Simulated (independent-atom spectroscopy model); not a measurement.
**X-ray reflectivity of MgF₂ / MgO**

Model calculation of the specular X-ray reflectivity by Parratt recursion with Névot-Croce roughness and Henke factors; no beam divergence or background; θ is the grazing angle of incidence, not 2θ. Photon energy 8047.8 eV; layers from the top.

```tsv
layer	density (g/cm³)	thickness (nm)	roughness of its top (nm)
MgF₂	2.98	47	0.18
MgO	3.58	substrate	0.49
```

(θ (°), log₁₀ R): (0.070, 0.00), (0.090, 0.00), (0.110, 0.00), (0.130, -0.01), (0.150, -0.01), (0.170, -0.01), (0.190, -0.01), (0.210, -0.01), (0.230, -0.02), (0.250, -0.09), (0.270, -0.11), (0.290, -1.35), (0.310, -0.90), (0.330, -1.49), (0.350, -1.71), (0.370, -1.44), (0.390, -1.70), (0.410, -2.21), (0.430, -1.98), (0.450, -1.89), (0.470, -2.17), (0.490, -2.55), (0.510, -2.33), (0.530, -2.24), (0.550, -2.46), (0.570, -2.82), (0.590, -2.68), (0.610, -2.53), (0.630, -2.66), (0.650, -3.00), (0.670, -3.02), (0.690, -2.81), (0.710, -2.84), (0.730, -3.11), (0.750, -3.31), (0.770, -3.11), (0.790, -3.02), (0.810, -3.18), (0.830, -3.48), (0.850, -3.42)

The reflectivity stays below one half from 0.29° on. Away from its ends the grid shows 8 minima deeper than 0.02 in log₁₀ R, and log₁₀ R is -3.4 at 0.85°.
